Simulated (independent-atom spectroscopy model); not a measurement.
## Photoelectron survey of K₂SnH₆O₆

Material: K₂SnH₆O₆, density 3.137 g/cm³ (from a cell in the Crystallography Open Database). Peak areas are calculated for a homogeneous solid (computed cross sections, dipole angular factors, TPP-2M paths, tabulated binding energies of the elements, no chemical shifts). The TPP-2M gap parameter is set to 0, which shortens the paths if the solid is an insulator. Listed are full shells bound by more than 14 eV, with kinetic energy above 150 eV and area above 1 % of the strongest (a doublet is listed only if both partners pass the cuts on binding and kinetic energy, and then whole if its stronger partner passes 1 %); Auger lines and the 2s levels of N, O and F are left out, and shallow levels are bands in real solids.

Conditions: photon energy 1486.7 eV, 45° between source and analyser.

| binding energy (eV) | assignment | relative intensity |
| --- | --- | --- |
| 18.3 | K 3p | 6.5 |
| 23.9 | Sn 4d5/2 | 14.0 |
| 24.9 | Sn 4d3/2 | 9.7 |
| 34.8 | K 3s | 4.5 |
| 83.6 | Sn 4p | 21.5 |
| 137.1 | Sn 4s | 6.0 |
| 294.6 | K 2p3/2 | 39.5 |
| 297.3 | K 2p1/2 | 20.3 |
| 378.6 | K 2s | 29.8 |
| 484.9 | Sn 3d5/2 | 97.5 |
| 493.2 | Sn 3d3/2 | 66.9 |
| 532.0 | O 1s | 100.0 |
| 714.6 | Sn 3p3/2 | 49.5 |
| 756.5 | Sn 3p1/2 | 23.3 |
| 884.7 | Sn 3s | 13.6 |

No peak is listed for H: its lines are not excited, lie outside the range or fall under the cut.
